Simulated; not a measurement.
**Formation energy of RaF2 (fluorite structure)**

The computed numbers are results of PBE, scalar-relativistic (no spin polarisation) in a plane-wave PAW code at 600 eV, 10×10×10 k-mesh, Gaussian smearing of 0.05 eV; PAW files: the program's generated set soft_2.

The start was a prototype's sites filled with these elements; the Crystallography Open Database holds the compound in this structure.

The structure is cubic, space group Fm-3m (No. 225). Conventional cell: a = 6.442 Å, b = 6.442 Å, c = 6.442 Å, α = 90.00°, β = 90.00°, γ = 90.00°. Ra (site symmetry m-3m) has 8 F at 2.79 Å as nearest neighbours. Around F (site symmetry -43m) lie 4 Ra at 2.79 Å. (Neighbours are counted to 15 % beyond the shortest distance.)

The elements were computed in their standard states (gases as isolated molecules) with the same datasets, cutoff and functional (metals past bismuth relaxed, though not below 94.5 % of their measured volumes, the rest of the way estimated from pressure and bulk modulus). Absolute energies hang on the potentials; compare differences alone.

Energy of the relaxed cell (3 atoms, smearing extrapolated to zero): -16980.728 eV. Elements, in eV/atom: Ra -15358.192, F -805.603.

Problem. What is the formation energy?

Solution. [-16980.728 − (1 × -15358.192 + 2 × -805.603)] / 3 = -3.78 eV/atom, or -364 kJ per mole of atoms.

The value is for 0 K, without zero-point energy and without any correction for the binding of gas molecules. Uncorrected semilocal values for oxides, chalcogenides and halides often miss by tenths of an eV an atom. A negative value shows stability against the elements alone, not against other compounds or structures.

Bader charges against formal ones: Ra +1.72 (+2), F −0.86 (−1). The cations give up 86 % of the formal charge; Bader charges stay under formal ones because the anions' density reaches into the cations' basins, though a share this high marks a strongly ionic bond.

Formal charges Ra²⁺, F⁻ balance and leave closed shells on every ion, so a band insulator is expected, and the gap is 5.94 eV.

Kohn–Sham gaps of semilocal functionals lie under measured ones, often by a third or more. For elements this heavy, spin–orbit coupling would shift levels and gaps; it isn't included here. The relaxed cell is 4 % larger in volume than the cell of this structure in the Crystallography Open Database (21.52 Å³/atom, 1963).

Timing: 8 of the runs behind this (PBE single point; inputs of 3 atoms) took 8 to 36 s of wall time each (median 9.2 s), on 2 threads (processor not recorded). Launch command: `dft run input.yaml --threads 2 --pin off --max-ram 2662MiB --backend cpu --events-out ev --progress --plain --runs-dir out`. The program was a development build.
